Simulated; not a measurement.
Ca₃PN:
```yaml
crystal:
  lattice:
    - [4.69929, 0.00000, 0.00000]
    - [0.00000, 4.69929, 0.00000]
    - [0.00000, 0.00000, 4.69929]
  atoms:
    - { symbol: Ca, position: [0.50000, 0.00000, 0.50000] }
    - { symbol: Ca, position: [0.00000, 0.50000, 0.50000] }
    - { symbol: Ca, position: [0.50000, 0.50000, 0.00000] }
    - { symbol: P, position: [0.00000, 0.00000, 0.00000] }
    - { symbol: N, position: [0.50000, 0.50000, 0.50000] }
```

Relaxed with r²SCAN.

Task: Map the valence electron density (e/Å³), cut off at 0.9 on the plane through (0.000, 0.500, 0.500) spanned by u = [1, 0, 0] and v = [0, 1, 1] in lattice vectors, from r²SCAN in a plane-wave PAW code.

Result: x is the fraction of u, y of v (the angle between them is 90°; rows are the nearest grid lines); atoms in the plane: Ca at (0.00, 0.00), P at (0.00, 0.50), N at (0.50, 0.00).
```
y \ x   0.000  0.0870  0.174  0.261  0.348  0.435  0.565  0.652  0.739  0.826  0.913   1.00
------  -----  ------  -----  -----  -----  -----  -----  -----  -----  -----  -----  -----
1.00    0.900   0.900  0.900  0.341  0.900  0.900  0.900  0.900  0.341  0.900  0.900  0.900
0.909   0.900   0.900  0.341  0.204  0.500  0.900  0.900  0.500  0.204  0.341  0.900  0.900
0.848   0.346   0.219  0.097  0.108  0.205  0.346  0.346  0.205  0.108  0.097  0.219  0.346
0.758   0.106   0.096  0.077  0.066  0.069  0.080  0.080  0.069  0.066  0.077  0.096  0.106
0.697   0.227   0.198  0.138  0.088  0.059  0.047  0.047  0.059  0.088  0.138  0.198  0.227
0.606   0.672   0.617  0.376  0.178  0.085  0.047  0.047  0.085  0.178  0.376  0.617  0.672
0.545   0.226   0.554  0.567  0.246  0.104  0.053  0.053  0.104  0.246  0.567  0.554  0.226
0.455   0.226   0.554  0.567  0.246  0.104  0.053  0.053  0.104  0.246  0.567  0.554  0.226
0.394   0.672   0.617  0.376  0.178  0.085  0.047  0.047  0.085  0.178  0.376  0.617  0.672
0.303   0.227   0.198  0.138  0.088  0.059  0.047  0.047  0.059  0.088  0.138  0.198  0.227
0.242   0.106   0.096  0.077  0.066  0.069  0.080  0.080  0.069  0.066  0.077  0.096  0.106
0.152   0.346   0.219  0.097  0.108  0.205  0.346  0.346  0.205  0.108  0.097  0.219  0.346
0.0909  0.900   0.900  0.341  0.204  0.500  0.900  0.900  0.500  0.204  0.341  0.900  0.900
0.000   0.900   0.900  0.900  0.341  0.900  0.900  0.900  0.900  0.341  0.900  0.900  0.900
```

The density is the valence pseudo-density with augmentation charge, so density and ELF within about 1 Å of a nucleus are not all-electron values.

Space group Pm-3m (anti-perovskite). The first step of the workflow began from a Materials Project structure, measured or hypothetical; the Crystallography Open Database files this formula in space group No. 221, but the cells were not matched. Its standing as an ambient phase is unchecked. The cell was relaxed with r²SCAN under the symmetry of its start; its stability against distortions is not shown here.

Potentials: the later of the program's two PAW sets.
